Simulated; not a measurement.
**Computed properties of InPt$_{3}$**

InPt$_{3}$:
Space group Pm-3m (No. 221); a = b = c = 4.0490 Å, α = β = γ = 90.00°

```csv
atom,site,symmetry,x,y,z
Pt,3c,4/mm.m,0.0000,0.5000,0.5000
In,1a,m-3m,0.0000,0.0000,0.0000
```

Space group Pm-3m (No. 221), Cu3Au type; conventional cell a = 4.0490 Å, b = 4.0490 Å, c = 4.0490 Å, α = 90.00°, β = 90.00°, γ = 90.00°.

Method: the unnamed program at the PBE level (PAW). Geometry: relaxed at this level of theory. Other levels are named where they apply.

### Cell and energy

- Volume per atom = 16.60 Å³
- Density = 17.51 g/cm³
- Formation energy from the elements (no fitted shifts) = -0.36 eV/atom

### Electronic structure

- Electronic character: metallic (no gap)
- Density of states at the Fermi level: 0.87 states/eV per atom (mean over ±0.08 eV)

### Mechanics

* **Bulk modulus (Birch–Murnaghan fit)**: 196 GPa
* **Pressure derivative B′**: 5.5

The workflow started from an entry of the Crystallography Open Database (COD). Its standing as an ambient phase is unchecked. Symmetry was held in the PBE relaxation; its stability against distortions is not shown here. No spin polarisation was allowed. The references are the lowest solids computed at this level, not always the standard phases. Spin–orbit coupling is left out wherever it is not named.

Potentials: the later of the program's two PAW sets.
